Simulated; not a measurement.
Data:

Ba (bcc, W type)

```xyz
2
Lattice="-5.0212 5.0212 5.0212 2.5106 -2.5106 2.5106 2.5106 2.5106 -2.5106" Properties=species:S:1:pos:R:3 pbc="T T T"
Ba     0.0000     0.0000     0.0000
Ba    -2.5106     2.5106     2.5106
```

In this cell atom 2 (Ba, nearest neighbour Ba at 4.348 Å; its periodic images, 4.3 Å or more away, move with it) is moved by s along Cartesian x, unit vector (1.000, 0.000, 0.000); all other atoms and the cell stay fixed.

Computed with PBE (plane waves to 420 eV, PAW, scalar-relativistic). k mesh 11×11×11 (Γ-centred), Fermi-Dirac smearing 0.05 eV. Energies are smeared free energies. With partly filled bands, energies and forces of such displacements shift with the k mesh and the smearing. Ba was relaxed with its symmetry unable to fall. The relaxation of Ba began in Cmcm and ended in this group. The zero of ΔE is the undisplaced structure.

The scan covers s from -1.300 to 1.300 Å in 11 points.

Task: Is the energy the same for equal positive and negative displacements?

Result: Even: the same for both signs. With its periodic images moving along, the atom's site symmetry in this cell is mmm.

Task: What is the energy change at s = 1.300 Å?

Result: 416 meV/cell.

Task: What force acts on the atom along the line at s = -1.300 Å?

Result: 0.396 eV/Å.

Task: What is the force constant k = d²E/ds² of this move at s = 0?

Result: 0.69 eV/Å².

(A displaced cell: forces are minus the slopes of the energy, force constants its curvatures, and phonons follow from these.)
